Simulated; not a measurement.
An input:

Input:
```yaml
crystal:
  lattice:
    - [1.8916216589, 1.092128274, 3.3705358196]
    - [-1.8916216589, 1.092128274, 3.3705358196]
    - [0.0, -2.1842565479, 3.3705358196]
  atoms:
    - { symbol: As, position: [0.2303062651, 0.2303062651, 0.2303062651] }
    - { symbol: As, position: [0.7696937349, 0.7696937349, 0.7696937349] }
kpoints:
  mp_grid: { grid: [13, 13, 13] }
  band_path:
    path:
      - [[0.0, 0.0, 0.0], [0.5, 0.5, 0.5], [0.7633397628, 0.2366602372, 0.5]]  # Γ-T-H_2
      - [[0.5, -0.2366602372, 0.2366602372], [0.5, 0.0, 0.0], [0.0, 0.0, 0.0], [0.3683301186, -0.3683301186, 0.0]]  # H_0-L-Γ-S_0
      - [[0.6316698814, 0.0, 0.3683301186], [0.5, 0.0, 0.5], [0.0, 0.0, 0.0]]  # S_2-F-Γ
    npoints: 16
basis: { xc_grid: 2 }
hamiltonian:
  xc: pbe
  dispersion: d3bj
  pseudopotentials: { kind: paw }
scf:
  n_extra_bands: 8
  convergence: { dr2_threshold: 0.0000000001 }
  occupations: { method: gaussian, width: 0.05 }
checkpoint: { write: metal.run }
output:
  forces: true
  stress: true
  eigenvalues: true
  cutoff_correction: 700 eV
  dos:
    e_range: [-15.0, 12.0]
    de: 0.05
    nscf_kmesh: { grid: [20, 20, 20] }
    projected: { site_lists: { cell: [As] } }
```

How many symmetry operations and irreducible k-points will the run report?

12 operations, 231 of 2197 k-points.

With a cutoff of 420 eV, how many plane waves at Γ?

821.

It took roughly 50 core-seconds on shared server cores.

Space group R-3m (A7 (α-As type)). The cell was relaxed with PBE+D3(BJ) under the symmetry of its start.

Potentials: the later of the program's two PAW sets.

The program is a plane-wave DFT code.
